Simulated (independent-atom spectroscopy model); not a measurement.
Computed as the mass-weighted sum of elemental attenuation coefficients from the Elam tables.

Task: What fraction of a narrow beam of 45.3 keV photons passes 0.11 mm of TbThRe₄ (density 16.133 g/cm³)?

Result: The formula mass is 1136 g/mol (xraylib weights).

```
element  atoms  mass fraction  μ/ρ (cm²/g)  product
     Tb      1         0.1399        5.253   0.7351
     Th      1         0.2043        13.54    2.766
     Re      4         0.6558        8.026    5.263
```

The sum is μ/ρ = 8.765 cm²/g, so μ = 141.4 cm⁻¹ and the transmission is exp(−μt) = 0.211.
